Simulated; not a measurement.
Starting cell, MgSe (rock salt):

```
CELL_PARAMETERS angstrom
      0.00000     5.47223     5.47223
      2.73611     0.00000     2.73611
      2.73611     2.73611     0.00000
ATOMIC_POSITIONS crystal
  Se 0.00000 0.00000 0.00000
  Se 0.50000 0.00000 0.00000
  Mg 0.25000 0.50000 0.50000
  Mg 0.75000 0.50000 0.50000
```

In each cell atom 3 (Mg, nearest neighbour Se at 2.736 Å; its periodic images, 3.9 Å or more away, move with it) moves by s·(1.000, 0.000, 0.000) (along Cartesian x), the rest being held.

Calculation: r2SCAN (plane waves to 500 eV, PAW, scalar-relativistic). k mesh 4×8×8 (Γ-centred), Fermi-Dirac smearing 0.05 eV. The energy includes the smearing's −TS. F⊥ is the part of the force across the line. MgSe was relaxed with its symmetry unable to fall. The zero of ΔE is the undisplaced structure.

Problem. What ΔE (meV/cell) and |F⊥| (eV/Å) does the calculation give at s (Å) = -0.216, -0.162, -0.108, -0.054, 0.054, 0.108, 0.216, 0.270?

Solution. 
| s (Å) | ΔE (meV/cell) | |F⊥| (eV/Å) |
|---|---|---|
| -0.216 | 95.4 | 0.351 |
| -0.162 | 52.0 | 0.264 |
| -0.108 | 22.6 | 0.176 |
| -0.054 | 5.6 | 0.088 |
| 0.054 | 5.6 | 0.088 |
| 0.108 | 22.6 | 0.176 |
| 0.216 | 95.4 | 0.351 |
| 0.270 | 155.2 | 0.439 |

(A displaced cell: forces are minus the slopes of the energy, force constants its curvatures, and phonons follow from these.)
